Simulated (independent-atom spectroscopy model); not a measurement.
Calculated: specular X-ray reflectivity by Parratt recursion with Névot-Croce roughness and Henke factors; no beam divergence or background; θ is the grazing angle of incidence, not 2θ. Photon energy 8047.8 eV (λ = 1.5406 Å).

Question: A film of TiSi₂ lies on Si (density 2.33 g/cm³, roughness 0.28 nm). What thickness, density and surface roughness give this curve?

(θ (°), log₁₀ R): (0.090, -0.01), (0.130, -0.02), (0.170, -0.03), (0.210, -0.05), (0.250, -0.09), (0.290, -0.27), (0.330, -1.38), (0.370, -1.11), (0.410, -1.65), (0.450, -2.19), (0.490, -1.84), (0.530, -2.16), (0.570, -3.03), (0.610, -2.55), (0.650, -2.49), (0.690, -3.03), (0.730, -3.64), (0.770, -3.01), (0.810, -3.06), (0.850, -3.77), (0.890, -4.09), (0.930, -3.45), (0.970, -3.55), (1.010, -4.41), (1.050, -4.51), (1.090, -3.87), (1.130, -3.99), (1.170, -4.89), (1.210, -4.88), (1.250, -4.26), (1.290, -4.37), (1.330, -5.15), (1.370, -5.16), (1.410, -4.62), (1.450, -4.71), (1.490, -5.29), (1.530, -5.35), (1.570, -4.95), (1.610, -5.01), (1.650, -5.41), (1.690, -5.50), (1.730, -5.24), (1.770, -5.27), (1.810, -5.55), (1.850, -5.64), (1.890, -5.49), (1.930, -5.51), (1.970, -5.70), (2.010, -5.78), (2.050, -5.71)

Answer: The curve was made with thickness 26.8 nm, density 3.98 g/cm³ and roughness 0.94 nm. In a fit the fringe spacing fixes the thickness, the fringe contrast, and the critical angle where the film's is the higher one, the density, and the decay at high angle the roughness. Three successive clear minima on this grid, from 1.69° to 2.01°, give λ/(2Δsin θ) ≈ 28 nm without a refraction correction.
